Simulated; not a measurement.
SrHfN₂:
```cif
data_Hf4N8Sr4
_chemical_formula_sum 'Sr4 Hf4 N8'
_space_group_name_H-M_alt 'Pna21'
_space_group_IT_number 33
_space_group_name_Hall 'P 2c -2n'
_cell_length_a 6.43469
_cell_length_b 7.88828
_cell_length_c 5.80034
_cell_angle_alpha 90.000
_cell_angle_beta 90.000
_cell_angle_gamma 90.000
loop_
_atom_site_label
_atom_site_type_symbol
_atom_site_symmetry_multiplicity
_atom_site_Wyckoff_symbol
_atom_site_fract_x
_atom_site_fract_y
_atom_site_fract_z
_atom_site_occupancy
Sr1 Sr 4 a 0.41480 0.12091 0.47791 1
Hf1 Hf 4 a 0.06540 0.12641 0.99552 1
N1 N 4 a 0.11918 0.66200 0.42789 1
N2 N 4 a 0.04597 0.09205 0.34470 1
```

Relaxed at zero pressure with plane-wave PAW PBE.

**Question.** The volume is lowered by 6 % and shape and atoms relax at that volume. What pressure results, and how do the axes share the change?

**Answer.** 5.8 GPa; a -2.7 %, b 0.8 %, c -4.2 %; the energy rises by 20 meV/atom.

**Question.** The gap sampled on the k-mesh is 2.12 eV before. And after?

**Answer.** 2.39 eV.

**Question.** Give the new structure.

**Answer.** 
Space group Pna2₁ (No. 33); a = 6.2615 Å, b = 7.9534 Å, c = 5.5573 Å, α = 90.00°, β = 90.00°, γ = 90.00°

```csv
atom,site,symmetry,x,y,z
Sr,4a,1,0.4268,0.1203,0.4729
Hf,4a,1,0.0632,0.1259,0.9918
N,4a,1,0.1164,0.6610,0.4272
N,4a,1,0.0493,0.0955,0.3541
```

The phase is kept; no other phase was compared at this pressure.

Space group Pna2_1. The start of the workflow was typed in or built on a structure type; neither database checked (COD, Materials Project) lists it. Its standing as an ambient phase is unchecked. Symmetry was held in the PBE relaxation; its stability against distortions is not shown here. The run is not spin-polarised. Scalar-relativistic: spin–orbit coupling is off unless named, which matters more the heavier the elements.

Potentials: the earlier of the program's two PAW sets.
